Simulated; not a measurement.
MnPt:
```
CELL_PARAMETERS angstrom
      3.96811     0.00000     0.00000
      0.00000     3.96811     0.00000
      0.00000     0.00000     3.71671
ATOMIC_POSITIONS crystal
  Pt 0.50000 0.00000 0.50000
  Mn 0.00000 0.00000 0.00000
  Pt 0.00000 0.50000 0.50000
  Mn 0.50000 0.50000 0.00000
```
Starting moments (μB, in the order of the atoms Pt Mn Pt Mn): 0.0 3.8 0.0 -3.8.

Relaxed with PBE. Special points in fractions of this cell's reciprocal vectors: Γ (0.000, 0.000, 0.000); X (0.000, 0.500, 0.000); M (0.500, 0.500, 0.000); Z (0.000, 0.000, 0.500); R (0.000, 0.500, 0.500); A (0.500, 0.500, 0.500).

**Question.** List the band energies nearest the Fermi level at these points for the unnamed program at the PBE level (PAW).

**Answer.** In eV from the Fermi level; about four levels below and three above (degenerate sets whole), none deeper than 8.9 eV; points with the same levels are listed once.

```csv
k,below,above
Γ ↑,-0.88 -0.60 -0.60 -0.04,0.93 0.93 1.26
X ↑,-2.40 -2.37 -1.66 -0.61,0.31 0.32 0.70
M ↑,-2.84 -2.10 -2.07 -1.90,0.27 0.27 0.66
Z ↑,-1.35 -0.11 -0.11 -0.03,0.29 1.03 1.11
R ↑,-2.71 -2.16 -2.12 -1.84,0.43 0.53 0.70
A ↑,-0.82 -0.82 -0.78 -0.68,0.98 0.98 1.11
```

Space group P4/mmm (L1₀ or tetragonal B2). The workflow started from an entry of the Crystallography Open Database (COD). Its standing as an ambient phase is unchecked. Symmetry was held in the PBE relaxation, as lowered by the spin order; its stability against distortions is not shown here. The final state is antiferromagnetic, chosen from 5 collinear starts compared on coarse meshes (ties went to the first, and starts can fall back to one state), not a proven ground state. Point labels and valley counts follow the cell and symmetry of the run, lower than the named group. Scalar-relativistic: spin–orbit coupling is off unless named, which matters more the heavier the elements.

Potentials: the later of the program's two PAW sets.
